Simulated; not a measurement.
**Tl3Sn, settings compared**

Launch command:

```bash
dft run input.yaml --threads 1 --pin off --max-ram 2560MiB --backend cpu --events-out ev --progress --plain --runs-dir out
```

The input file (plane waves):

```yaml
crystal:
  lattice:
    - [4.965853, 0.0, 0.0]
    - [0.0, 4.965853, 0.0]
    - [0.0, 0.0, 4.965853]
  atoms:
    - { symbol: Sn, position: [0.0, 0.0, 0.0] }
    - { symbol: Tl, position: [0.0, 0.5, 0.5] }
    - { symbol: Tl, position: [0.5, 0.0, 0.5] }
    - { symbol: Tl, position: [0.5, 0.5, 0.0] }
  symmetry: { tolerance: 0.0003 }
kpoints:
  mp_grid: { grid: [4, 4, 4], shift: [0, 0, 0] }
magnetization:
  spin_polarized: false
scf:
  occupations: { method: fermi_dirac }
hamiltonian:
  pseudopotentials: { kind: paw }
  xc: pbe
basis:
  ecutwfc: 420
output:
  forces: true
  stress: true
  eigenvalues: true
```

Origin of the cell: a known structure type with other elements, at an estimated volume, so it need not be a known compound.

The smearing width isn't typed, so it takes its default of 0.1 eV.

Output of this run (shortened):

```
Pseudopotentials: kind: paw
Pseudopotential: Sn, paw, valence charge 14, recommended cutoff 420 eV (normal), Sn.paw
Pseudopotential: Tl, paw, valence charge 13, recommended cutoff 420 eV (normal), Tl.paw
Functional definition: PBE
  exchange = pbe_x(kappa = kappa, mu = beta*pi^2/3)
  correlation = pbe_c(beta = beta)
Crystal: 4 atoms, lattice volume = 122.456 Å³
Basis set: ecut = 420 eV, 2373 PW (Γ), exchange–correlation on 72×72×72 points (8 copies of the dense FFT grid, shifted against one another)
Bands: 32, of which v1, the nominal top of the filled ones, is band 27 counted from 1 (26 counted from 0)
Symmetry: 48 space group operations
Space group: Pm-3m (ITA 221), of the structure as read, at distance tolerance 1.5e-3 Å
k-points: 10 of 64
[… 4 lines left out …]
Initial density: superposition of atomic densities (neutral atoms: chi_scale 0, normalization atom), corrected by the library's trained network
Functional: x = pbe(κ = 0.804, μ = 0.219515), c = pbe(β = 0.066725)
SCF iter   1: F=—  HF=-40356.344723 eV  Δρ=2.17e-3  dr2=2.71e-2
SCF iter   2: F=—  HF=-40356.339122 eV  Δρ=1.34e-3  dr2=1.05e-2
SCF iter   3: F=—  HF=-40356.336420 eV  Δρ=4.72e-4  dr2=5.95e-4
SCF iter   4: F=—  HF=-40356.336272 eV  Δρ=1.95e-4  dr2=7.13e-5
SCF iter   5: F=—  HF=-40356.336280 eV  Δρ=8.60e-5  dr2=1.09e-5
SCF iter   6: F=—  HF=-40356.336278 eV  Δρ=2.93e-5  dr2=1.20e-6
SCF iter   7: F=-40356.336277 eV  HF=-40356.336277 eV  Δρ=4.46e-6  dr2=1.89e-8
SCF 1 converged in 7 iterations: F = -40356.336277 eV  dr2 = 1.89e-8
SCF converged after 7 iterations
Free energy (F): -40356.336277 eV
Harris-Foulkes:  -40356.336277 eV  (|F-HF|=1.03e-8)
Internal energy: -40356.204395 eV  (E = F + TS)
E sigma→0 (E₀):  -40356.270336 eV
Entropy (-TS):   -0.131882 eV (-32.970 meV/atom)
Fermi energy:    9.432351 eV
--- Per-component energies (eV) ---
  E_band       = -112.062936
  E_kinetic    = 1184.968114
  E_local      = -3652.819846  (includes V_loc(G=0)·N_el)
  E_nonlocal   = 918.770943
  E_hartree    = 1564.463205
  E_xc         = -1073.766054
  E_vxc        = -520.913544  (∫ρ·V_xc dr)
  E_paw        = -34627.206488  (= ΣΔE_a)
  E_vpaw       = -1170.991542  (= ΣTr[D̂ρ^β])
  E_aug_tail   = 0.000100  (compensation charges beyond the density's cutoff)
  E_ewald      = -4670.614370
  E_smearing   = -0.131882  (= −TS)
  Σ components = -40356.336277   (vs F -40356.336277, Δ=0.00e0)
--- Forces (eV/Å), atoms counted from 1 ---
  atom   1  Sn    -0.000000    -0.000000     0.000000
  atom   2  Tl     0.000000     0.000000    -0.000000
  atom   3  Tl     0.000000    -0.000000     0.000000
  atom   4  Tl     0.000000    -0.000000    -0.000000
  max |Σ_I F_I| component: 0.0 eV/Å
--- Stress (GPa, compression-positive) ---
       -0.113587       0.000000       0.000000
        0.000000      -0.113587      -0.000000
        0.000000       0.000000      -0.113587
  P = ⅓ Tr σ = -0.1136 GPa (-1.136 kbar)
```

The same input was run again with these changes:

1. `basis.ecutwfc` 420 → "350 eV"; `scf.algorithm` default → density_mixing
2. `scf.mixing.algorithm` default → msr1; `scf.mixing.beta` default → 0.2; `scf.mixing.ndim` default → 4; `scf.occupations.method` fermi_dirac → tetrahedron
3. `scf.occupations.method` fermi_dirac → methfessel_paxton; `scf.occupations.width` default → 0.025; `scf.mixing.algorithm` default → broyden; `scf.mixing.beta` default → 0.05; `scf.mixing.ndim` default → 4; `scf.initial_density.chi_scale` default → 0.3
4. `kpoints.mp_grid.grid` [4, 4, 4] → [4, 3, 5]; `scf.max_iter` default → 100

```json
{"run": "base", "end": "converged", "SCF iterations": "7", "P (GPa)": "-0.11", "max force component (eV/Å)": "0.000", "gap on mesh (eV)": "none", "moment (μB)": "–", "ΔE(σ→0) (meV/atom)": "0"}
{"run": "1", "end": "converged", "SCF iterations": "7", "P (GPa)": "-0.10", "max force component (eV/Å)": "0.000", "gap on mesh (eV)": "none", "moment (μB)": "–", "ΔE(σ→0) (meV/atom)": "1.83"}
{"run": "2", "end": "converged", "SCF iterations": "7", "P (GPa)": "-0.29", "max force component (eV/Å)": "0.000", "gap on mesh (eV)": "none", "moment (μB)": "–", "ΔE(σ→0) (meV/atom)": "-40.79"}
{"run": "3", "end": "converged", "SCF iterations": "23", "P (GPa)": "-0.36", "max force component (eV/Å)": "0.000", "gap on mesh (eV)": "none", "moment (μB)": "–", "ΔE(σ→0) (meV/atom)": "5.89"}
{"run": "4", "end": "converged", "SCF iterations": "7", "P (GPa)": "-0.13", "max force component (eV/Å)": "0.000", "gap on mesh (eV)": "none", "moment (μB)": "–", "ΔE(σ→0) (meV/atom)": "-19.99"}
```

Energies are compared only where functional, datasets, charge and starting cell are the same.

Not properties of the system: run 4 (a mesh that breaks the symmetry).

Caveats of the base run: no moments, though an odd count or open d shells may carry them; no spin-orbit coupling, though heavy elements are present; the k mesh is coarse if the cell is a metal.

Run 1: the cutoff lies below the datasets' advice.
Run 2: forces and stress under tetrahedra may miss the slope of the energy.
Run 4: the k mesh keeps only part of the crystal's symmetry.

The base run ran for 2.6 s on 1 thread of Arm Neoverse V1 (shared host), peak memory 0.36 GiB, from the program's own first density.
